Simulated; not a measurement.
TiO₂:
```xyz
12
Lattice="5.9758 0.0000 0.0000 0.0000 3.7722 0.0000 0.0000 0.0000 9.0422" Properties=species:S:1:pos:R:3 pbc="T T T"
Ti     2.9567     0.9430     7.8120
Ti     3.0191     2.8291     1.2302
Ti     0.0312     2.8291     3.2909
Ti     5.9447     0.9430     5.7513
O      2.7954     2.8291     8.2949
O      3.1805     0.9430     0.7473
O      0.1925     0.9430     3.7738
O      5.7833     2.8291     5.2684
O      4.4702     0.9430     6.8656
O      1.5056     2.8291     2.1766
O      4.4935     2.8291     2.3445
O      1.4823     0.9430     6.6976
```

Relaxed with PBE. Special points in fractions of this cell's reciprocal vectors: Γ (0.000, 0.000, 0.000); X (0.500, 0.000, 0.000); S (0.500, 0.500, 0.000); Y (0.000, 0.500, 0.000); Z (0.000, 0.000, 0.500); U (0.500, 0.000, 0.500); R (0.500, 0.500, 0.500); T (0.000, 0.500, 0.500).

**Question.** List the band energies nearest the valence-band maximum at these points for PBE in a plane-wave PAW code.

**Answer.** In eV from the valence-band maximum; about four levels below and three above (degenerate sets whole), none deeper than 8.9 eV; points with the same levels are listed once.

| k | below | above |
|---|---|---|
| Γ | -0.49 -0.46 -0.25 -0.23 | 2.95 3.07 3.59 |
| X | -0.54 -0.54 -0.40 -0.40 | 3.47 3.47 3.50 3.50 |
| S | -0.42 -0.42 -0.42 -0.42 | 3.73 3.73 3.73 3.73 |
| Y | -0.55 -0.55 -0.16 -0.16 | 3.51 3.51 3.51 3.51 |
| Z | -0.58 -0.58 -0.22 -0.22 | 3.01 3.01 3.70 3.70 |
| U | -0.54 -0.54 -0.42 -0.42 | 3.40 3.40 3.59 3.59 |
| R | -0.26 -0.26 -0.26 -0.26 | 3.68 3.68 3.68 3.68 |
| T | -0.60 -0.60 -0.04 -0.04 | 3.22 3.22 3.82 3.82 |

Space group Pnma. The workflow started from a Materials Project entry (that database holds measured and hypothetical structures alike); the Crystallography Open Database files this formula in space group No. 62, but the cells were not matched. It is not the phase usual at ambient conditions (space group No. 61, 136, 141). Symmetry was held in the PBE relaxation; whether a distortion lowers the energy is not shown. The run is not spin-polarised.

Potentials: the later of the program's two PAW sets.
